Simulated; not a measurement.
Mn₂Ge:
```yaml
crystal:
  lattice:
    - [4.24454, 0.00000, 0.00000]
    - [-2.12227, 3.67588, 0.00000]
    - [0.00000, 0.00000, 5.27726]
  atoms:
    - { symbol: Mn, position: [0.00000, 0.00000, 0.50000] }
    - { symbol: Mn, position: [0.00000, 0.00000, 0.00000] }
    - { symbol: Mn, position: [0.66667, 0.33333, 0.25000] }
    - { symbol: Mn, position: [0.33333, 0.66667, 0.75000] }
    - { symbol: Ge, position: [0.66667, 0.33333, 0.75000] }
    - { symbol: Ge, position: [0.33333, 0.66667, 0.25000] }
```
The run is spin-polarised; directions of the spins, atom by atom: ↑ ↑ ↑ ↑ ↓ ↓.

Relaxed with r²SCAN.

Q: Map the spin density (μB/Å³) on the plane through (0.000, 0.000, 0.500) spanned by u = [0, 0, 1] and v = [1, -1, 0] in lattice vectors, from r²SCAN in a plane-wave PAW code.

A: x is the fraction of u, y of v (the angle between them is 90°; rows are the nearest grid lines); atoms in the plane: Mn at (0.00, 0.00), Mn at (0.50, 0.00), Mn at (0.75, 0.67), Mn at (0.25, 0.33), Ge at (0.25, 0.67), Ge at (0.75, 0.33).
```
|973100000013797310000001379|
|331000000001332100000000123|
|110000000000110000000000001|
|000000000000000000000000000|
|000000000000000000000000000|
|000000000000000000000000000|
|000000000000000000122100000|
|000000000000000001355310000|
|000000000000000001477410000|
|000000000000000001244210000|
|000000000000000000000000000|
|000000000000000000000000000|
|000000000000000000000000000|
|000000000000000000000000000|
|000012442100000000000000000|
|000014774100000000000000000|
|000013553100000000000000000|
|000001221000000000000000000|
|000000000000000000000000000|
|000000000000000000000000000|
|000000000000000000000000000|
|100000000000011000000000011|
|321000000001233100000000133|
|973100000013797310000001379|
```
Scale: ten equal steps from -0.036 (start of '0') to 7.18 (end of '9'), in the order '0123456789'; x runs from 0.000 to 1.00, y from 0.000 (bottom) to 1.00 (top).

The density is the valence pseudo-density with augmentation charge, so density and ELF within about 1 Å of a nucleus are not all-electron values.

Space group P6_3/mmc. The first step of the workflow began from a Materials Project structure, measured or hypothetical; the Crystallography Open Database copy checked does not list it. Whether it is the stable phase at ambient conditions was not checked. The cell was relaxed with r²SCAN under the symmetry of its start; whether a distortion lowers the energy is not shown. Spin order of the final state: ferromagnetic, chosen from 3 collinear starts compared on coarse meshes (ties went to the first, and starts can fall back to one state), not a proven ground state. The program gave a warning on the electronic state, which may not be the lowest. For itinerant 3d metals, meta-GGAs of the SCAN family and hybrids are commonly reported to give too large moments.

Potentials: the later of the program's two PAW sets.
